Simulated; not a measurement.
A run. Input:

Input:
```yaml
crystal:
  lattice:
    - [0.0, 3.2370759795, 3.2370759795]
    - [3.2370759795, 0.0, 3.2370759795]
    - [3.2370759795, 3.2370759795, 0.0]
  atoms:
    - { symbol: Sn, position: [0.0, 0.0, 0.0] }
    - { symbol: Sn, position: [0.25, 0.25, 0.25] }
kpoints:
  mp_grid: { grid: [11, 11, 11] }
basis: { xc_grid: 2 }
hamiltonian:
  xc: lda
  pseudopotentials: { kind: paw }
scf:
  occupations: { method: gaussian, width: 0.1 }
relax:
  f_tol: 0.01
  max_steps: 60
  cell: { stress_tol: 0.008 }
output: { eigenvalues: true }
```

Output (shortened):

```
Pseudopotential: Sn, paw, valence charge 14
Functional definition: SPW92
Crystal: 2 atoms, lattice volume = 67.840 Å³
Basis set: ecut = 420 eV, 1363 PW (Γ), exchange–correlation on 64×64×64 points (8 copies of the dense FFT grid, shifted against one another)
Bands: 18, of which v1, the nominal top of the filled ones, is band 14 counted from 1 (13 counted from 0)
Symmetry: 48 space group operations
Space group: Fd-3m (ITA 227), of the structure as read, at distance tolerance 4.1e-5 Å
k-points: 56 of 1331
SCF iter   1: F=—  HF=-11759.033558 eV  |F-HF|=—  |Δ(HF+E_count)|=         —  Δρ=6.15e-3  dr2=1.12e-2  ethr=1.77e-3  ⟨swp⟩=5.8  Hψ=5373  notcnv=0
preconditioner: auto → Kerker (q_TF=auto, 2.354 Å⁻¹)
SCF iter   2: F=—  HF=-11759.029322 eV  |F-HF|=—  |Δ(HF+E_count)|=   4.24e-3  Δρ=2.81e-3  dr2=2.34e-3  ethr=3.99e-5  ⟨swp⟩=2.7  Hψ=2239  notcnv=0
SCF iter   3: F=—  HF=-11759.028883 eV  |F-HF|=—  |Δ(HF+E_count)|=   4.39e-4  Δρ=5.30e-4  dr2=1.54e-4  ethr=8.36e-6  ⟨swp⟩=2.9  Hψ=1731  notcnv=0
SCF iter   4: F=—  HF=-11759.028925 eV  |F-HF|=—  |Δ(HF+E_count)|=   4.12e-5  Δρ=1.21e-4  dr2=2.38e-5  ethr=5.49e-7  ⟨swp⟩=1.1  Hψ=1015  notcnv=0
SCF iter   5: F=—  HF=-11759.028930 eV  |F-HF|=—  |Δ(HF+E_count)|=   5.07e-6  Δρ=4.24e-5  dr2=2.01e-6  ethr=8.51e-8  ⟨swp⟩=2.0  Hψ=1229  notcnv=0
SCF iter   6: F=—  HF=-11759.028930 eV  |F-HF|=—  |Δ(HF+E_count)|=   1.40e-8  Δρ=1.37e-5  dr2=1.33e-7  ethr=7.17e-9  ⟨swp⟩=3.0  Hψ=1794  notcnv=0
SCF iter   7: F=-11759.028930 eV  HF=-11759.028930 eV  |F-HF|=2.00e-10  |Δ(HF+E_count)|=   6.24e-8  Δρ=1.69e-6  dr2=1.17e-9  ethr=3.57e-10  ⟨swp⟩=6.1  Hψ=4703  notcnv=0
SCF 1 converged in 7 iterations: F = -11759.028930 eV  dr2 = 1.17e-9
relax step   1: F+E_penalty+E_count = -11759.02892956 eV  Δ(F+E_penalty+E_count) = +0.000e0 eV  max|allowed force component| = 6.722e-18 eV/Å  Δτ_max = 0.0000 Å  P = -0.001 GPa  Ω = 67.840 Å³  (7 SCF iters, dr2 threshold 1.00e-7 eV, accepted)
Crystal: 2 atoms, lattice volume = 67.840 Å³
iter 1 solved again at ethr=2.05e-7 eV; its pass at ethr=3.10e-3 eV (dr2=5.73e-5 eV) is discarded
SCF iter   1: F=—  HF=-11759.028930 eV  |F-HF|=—  |Δ(HF+E_count)|=         —  Δρ=1.57e-6  dr2=1.02e-9  ethr=2.05e-7  ⟨swp⟩=2.9  Hψ=7697  notcnv=0
preconditioner: auto → Kerker (q_TF=auto, 2.354 Å⁻¹)
SCF iter   2: F=—  HF=-11759.028930 eV  |F-HF|=—  |Δ(HF+E_count)|=   5.79e-8  Δρ=1.13e-6  dr2=5.98e-10  ethr=3.66e-12  ⟨swp⟩=4.0  Hψ=2716  notcnv=0
SCF iter   3: F=—  HF=-11759.028930 eV  |F-HF|=—  |Δ(HF+E_count)|=  1.46e-10  Δρ=3.99e-7  dr2=1.58e-10  ethr=2.14e-12  ⟨swp⟩=2.0  Hψ=1721  notcnv=0
SCF iter   4: F=—  HF=-11759.028930 eV  |F-HF|=—  |Δ(HF+E_count)|=  5.46e-12  Δρ=1.82e-7  dr2=3.01e-11  ethr=5.63e-13 (applied; sched 1.00e-12)  ⟨swp⟩=2.9  Hψ=1833  notcnv=0
SCF iter   5: F=—  HF=-11759.028930 eV  |F-HF|=—  |Δ(HF+E_count)|=  5.46e-12  Δρ=4.73e-8  dr2=1.08e-12  ethr=1.07e-13 (applied; sched 1.00e-12)  ⟨swp⟩=2.6  Hψ=1766  notcnv=0
SCF iter   6: F=-11759.028930 eV  HF=-11759.028930 eV  |F-HF|=3.64e-12  |Δ(HF+E_count)|=    0.00e0  Δρ=9.54e-9  dr2=4.70e-14  ethr=1.00e-12  ⟨swp⟩=5.5  Hψ=4255  notcnv=0
SCF 2 converged in 6 iterations: F = -11759.028930 eV  dr2 = 4.70e-14
relax step   2: F+E_penalty+E_count = -11759.02892956 eV  Δ(F+E_penalty+E_count) = -1.419e-10 eV  max|allowed force component| = 2.530e-19 eV/Å  Δτ_max = 0.0000 Å  P = -0.001 GPa  Ω = 67.840 Å³  stress off target by 1.17e-3 GPa  SCF on the basis re-selected …
basis re-selected at this cell: Δ(F+E_penalty+E_count) = -1.419e-10 eV, ΔP =  0.000 GPa vs the last step
the relaxation is at rest under the 48 symmetry operations that the run kept from its start: a minimum is not shown …
SCF converged after 6 iterations
Stability not checked: this state was not tested for a lower state beside it, because too few of the mixer's solves of this state at the end of the SCF gave a …
Free energy (F): -11759.028930 eV
Harris-Foulkes:  -11759.028930 eV  (|F-HF|=3.64e-12)
Internal energy: -11759.027462 eV  (E = F + TS)
E sigma→0 (E₀):  -11759.028196 eV
Entropy (-TS):   -0.001468 eV (-0.734 meV/atom)
Fermi energy:    7.552579 eV
--- Per-component energies (eV) ---
  E_band       = -253.770086
  E_kinetic    = 377.356359
  E_local      = -2303.187859  (includes V_loc(G=0)·N_el)
  E_nonlocal   = -55.317175
  E_hartree    = 1319.408595
  E_xc         = -757.280022
  E_vxc        = -196.471645  (∫ρ·V_xc dr)
  E_paw        = -7992.545811  (= ΣΔE_a)
  E_vpaw       = -714.966963  (= ΣTr[D̂ρ^β])
  E_aug_tail   = -0.000001  (compensation charges beyond the density's cutoff)
  E_ewald      = -2348.311345
  E_core_change = 0.849796  (= ΣΔE_core)
  E_smearing   = -0.001468  (= −TS)
  E_closure    = 0.000000  (closes the sum)
  Σ components = -11759.028930   (vs F -11759.028930, Δ=0.00e0)
  [band-id]    e_kinetic+e_local+e_nonlocal+2·e_hartree+e_vxc+e_vpaw+e_augmentation_tail = -253.770093   (vs E_band -253.770086, Δ=-7.39e-6)
--- Forces (eV/Å), atoms counted from 1 ---
  atom   1  Sn     0.00000000     0.00000000     0.00000000
  atom   2  Sn     0.00000000     0.00000000     0.00000000
  max |Σ_I F_I| component: 9.25e-18 eV/Å
--- Stress (GPa, compression-positive) ---
       -0.001166       0.000000       0.000000
        0.000000      -0.001166       0.000000
        0.000000       0.000000      -0.001166
  P = ⅓ Tr σ = -0.0012 GPa (-0.012 kbar)
--- Band table (eV; the first three rows and the last of 56) ---
  k-point 0: bands = ["-14.0320", "-14.0320", "-14.0320", "-13.9694", "-13.9694", "-13.6516", "-13.6516", "-13.6516", "-13.6411", "-13.6411", "-3.1269", "6.7834", "7.6749", "7.6749", "7.6749", "9.7403", "9.7403", "9.7403"]
  k-point 1: bands = ["-14.0386", "-14.0386", "-14.0299", "-13.9603", "-13.9603", "-13.6666", "-13.6666", "-13.6542", "-13.6275", "-13.6275", "-3.0463", "5.8368", "7.5079", "7.5079", "8.0699", "9.9536", "9.9536", "10.0807"]
  k-point 2: bands = ["-14.0505", "-14.0505", "-14.0243", "-13.9420", "-13.9420", "-13.6848", "-13.6848", "-13.6615", "-13.6132", "-13.6132", "-2.8086", "4.4709", "7.1683", "7.1683", "8.0277", "10.3791", "10.3791", "11.0852"]
  k-point 55: bands = ["-14.1058", "-14.0977", "-13.9094", "-13.8640", "-13.8267", "-13.7984", "-13.7873", "-13.7485", "-13.5597", "-13.5519", "-0.2646", "0.3445", "4.3104", "4.8175", "10.2241", "11.2863", "11.8336", "11.8946"]
--- Relaxed structure (1 steps of the walk, 1 accepted, 1 SCFs on fresh bases) ---
  F+E_penalty+E_count = -11759.02892956 eV   max|allowed force component| = 2.530e-19 eV/Å   (the final SCF, on the basis selected at the relaxed cell)
  cell:  # Å, volume = 67.8404 Å³
    - [0.0, 3.2370759795, 3.2370759795]
    - [3.2370759795, 0.0, 3.2370759795]
    - [3.2370759795, 3.2370759795, 0.0]
  atoms:
    - { symbol: Sn, position: [0.0, 0.0, 0.0] }
    - { symbol: Sn, position: [0.25, 0.25, 0.25] }
```

Cost: very roughly 9 core-seconds on shared cores.

This is a known low-temperature phase of the composition, computed here at zero pressure and temperature. The LDA relaxation kept the symmetry of its start; whether a distortion lowers the energy is not shown. Scalar-relativistic: spin–orbit coupling is off unless named, which matters more the heavier the elements.

Potentials: the later of the program's two PAW sets.

The program is a plane-wave DFT code.
